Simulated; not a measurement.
SrClF:
```
CELL_PARAMETERS angstrom
      4.08520     0.00000     0.00000
      0.00000     4.08520     0.00000
      0.00000     0.00000     6.91327
ATOMIC_POSITIONS crystal
  Sr 0.00000 0.50000 0.79868
  Sr 0.50000 0.00000 0.20132
  Cl 0.50000 0.00000 0.64362
  Cl 0.00000 0.50000 0.35638
  F  0.50000 0.50000 0.00000
  F  0.00000 0.00000 0.00000
```

Relaxed with PBEsol. Independent-particle spectrum: no excitons, no local fields, no scissors shift; 0.1 eV broadening; ε₁ of the summed bands alone.

**Question.** Tabulate the dielectric function from DFT-PBEsol with PAW potentials.

**Answer.** 

```
E (eV)  ε₁ xx  ε₂ xx  ε₁ zz  ε₂ zz
------  -----  -----  -----  -----
0.0      3.18   0.00   3.11   0.00
0.4      3.18   0.00   3.11   0.00
0.8      3.19   0.00   3.12   0.00
1.2      3.21   0.00   3.14   0.00
1.6      3.24   0.00   3.17   0.00
2.0      3.27   0.00   3.20   0.00
2.4      3.32   0.00   3.24   0.00
2.8      3.37   0.00   3.29   0.00
3.2      3.44   0.00   3.35   0.00
3.6      3.53   0.00   3.43   0.00
4.0      3.63   0.00   3.52   0.00
4.4      3.77   0.00   3.64   0.00
4.8      3.93   0.00   3.79   0.00
5.2      4.16   0.00   3.98   0.00
5.6      4.46   0.00   4.23   0.00
6.0      4.97   0.02   4.63   0.00
6.4      5.62   0.42   5.13   0.32
6.8      6.40   1.05   5.63   0.52
7.2      7.37   1.97   6.81   1.01
7.6      8.22   4.78   7.65   2.44
8.0      3.72   7.32   8.05   5.82
8.4      2.38   4.66   4.83   7.42
8.8      3.07   5.22   0.31   6.92
9.2      1.11   5.91   0.56   4.49
9.6      0.42   4.14   0.45   3.84
10.0     0.03   4.13   0.76   3.14
10.4    -0.33   3.10   0.96   3.11
10.8     0.11   2.54   0.28   3.25
11.2     0.15   2.34   0.23   2.25
11.6     0.31   1.78   0.64   1.80
12.0     0.80   1.64   1.68   2.28
```

**Question.** From ε at 7.2 eV (xx: 7.37 + 1.97i), find n, k, the normal reflectivity and the absorption coefficient.

**Answer.** n = 2.74, k = 0.360, R = 22 %, α = 2kE/ħc = 260000 cm⁻¹.

With all bands, ε∞ without local fields is 3.26 (xx = yy), 3.20 (zz). DFPT, with local fields, gives 3.02 (xx = yy), 2.95 (zz).

Space group P4/nmm. The workflow started from a Materials Project entry (that database holds measured and hypothetical structures alike); the Crystallography Open Database files this formula in space group No. 129, but the cells were not matched. Whether it is the stable phase at ambient conditions was not checked. The PBEsol relaxation kept the symmetry of its start; its stability against distortions is not shown here. Spin–orbit coupling is left out wherever it is not named.

Potentials: the later of the program's two PAW sets.
